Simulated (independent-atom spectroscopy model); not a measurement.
**X-ray reflectivity of LiF / HfO₂ / SiC**

Simulated: specular X-ray reflectivity by Parratt recursion with Névot-Croce roughness and Henke factors; no beam divergence or background; θ is the grazing angle of incidence, not 2θ. Photon energy 10000 eV; layers from the top.

```
layer  density (g/cm³)  thickness (nm)  roughness of its top (nm)
  LiF             2.48            2.63                       0.77
 HfO₂             8.49            3.95                       0.46
  SiC             3.21       substrate                       0.99
```

```
θ (°)  log₁₀ R
  0.1    -0.02
 0.15    -0.04
  0.2    -0.09
 0.25    -0.51
  0.3    -0.78
 0.35    -1.06
  0.4    -1.34
 0.45    -1.64
  0.5    -1.95
 0.55    -2.28
  0.6    -2.61
 0.65    -2.93
  0.7    -3.23
 0.75    -3.50
  0.8    -3.74
 0.85    -3.95
  0.9    -4.12
 0.95    -4.21
    1    -4.22
 1.05    -4.21
  1.1    -4.20
 1.15    -4.21
  1.2    -4.24
 1.25    -4.31
  1.3    -4.39
 1.35    -4.49
  1.4    -4.61
 1.45    -4.74
  1.5    -4.88
 1.55    -5.01
  1.6    -5.15
 1.65    -5.28
  1.7    -5.41
 1.75    -5.53
  1.8    -5.65
 1.85    -5.76
  1.9    -5.87
 1.95    -5.97
    2    -6.07
 2.05    -6.16
  2.1    -6.26
 2.15    -6.35
  2.2    -6.45
 2.25    -6.55
  2.3    -6.65
 2.35    -6.75
  2.4    -6.85
 2.45    -6.95
  2.5    -7.06
 2.55    -7.16
  2.6    -7.27
 2.65    -7.38
  2.7    -7.49
 2.75    -7.60
  2.8    -7.71
 2.85    -7.82
  2.9    -7.94
 2.95    -8.05
    3    -8.17
 3.05    -8.28
```

The reflectivity stays below one half from 0.25° on. Away from its ends the grid shows 1 minimum deeper than 0.02 in log₁₀ R, and log₁₀ R is -8.3 at 3.05°.
